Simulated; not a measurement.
AcSe$_{3}$ under several functionals and dispersion corrections (calculated)

Starting cell:

```xyz
8
Lattice="6.2376 0.0000 0.0000 -3.1188 5.4019 0.0000 0.0000 0.0000 6.1839" Properties=species:S:1:pos:R:3 pbc="T T T"
Ac    0.0000    3.6013    4.6379
Ac    3.1188    1.8006    1.5460
Se    0.0000    1.8889    1.5460
Se    1.4830    4.4575    1.5460
Se   -1.4830    4.4575    1.5460
Se    3.1188    3.5130    4.6379
Se    1.6358    0.9444    4.6379
Se    4.6018    0.9444    4.6379
```

Plane waves and PAW, scalar-relativistic (no spin–orbit coupling), 4×4×4 k-mesh. No spin polarisation. In the setting of the table the starting cell (space group P6_3/mmc) has 6.238 × 6.238 × 6.184 Å, angles 90.0 / 90.0 / 120.0°. Each functional was followed to zero pressure with shape and atoms relaxed, then fitted over four more volumes from -4 to +6 % of it, the range differing by functional.

Task: What cell, stiffness and gap does each give?

Result: 
```
         functional  V0 (Å³/atom)                                                  cell  B0 (GPa)  B′ from the pressures               gap on the mesh  cutoff (eV)
               BLYP         28.51  6.365 × 6.365 × 6.489 Å, angles 90.0 / 90.0 / 120.0°        40                      –  zero (metallic on this mesh)          600
r2SCAN + D3(BJ)-ATM         25.52  6.196 × 6.196 × 6.139 Å, angles 90.0 / 90.0 / 120.0°        60                    5.0  zero (metallic on this mesh)          600
```

The volumes span 11.7 %, from r2SCAN + D3(BJ)-ATM to BLYP; the larger cell is the softer one (40 against 60 GPa). B′ is left blank where a third-order fit to these five points leaves it in doubt. Of 3 runs of this kind 1 is left out: 1 is in doubt (a loose fit, a gap or moment that comes and goes along the fit, no cell at zero pressure, a state that may not be the lowest or a known fault).

Caveats: pairwise dispersion coefficients are little tested past Rn (r2SCAN + D3(BJ)-ATM); the starting cell was relaxed in this study with PBE, without a dispersion term; the structure was taken from the Materials Project database, whose cells are computed, and wasn't matched to a measured crystal.

Points behind the fit for BLYP:

```
V (Å³/atom)  E − Emin (meV/atom)  P (GPa)
     27.319                 6.90     1.93
     27.888                 1.80     0.95
     28.458                 0.00     0.08
     29.027                 1.14    -0.70
     29.596                 4.75    -1.33
```

Timing: 12 of the runs behind this (inputs of 8 atoms) took 10 to 19 s of wall time each (median 14 s), on 8 threads of Arm Neoverse V2. Launch command: `dft run input.yaml --threads 8 --pin off --max-ram 12288MiB --backend cpu --events-out ev --progress --plain --runs-dir out`. The hosts were shared, so the times are rough. The program was a development build.
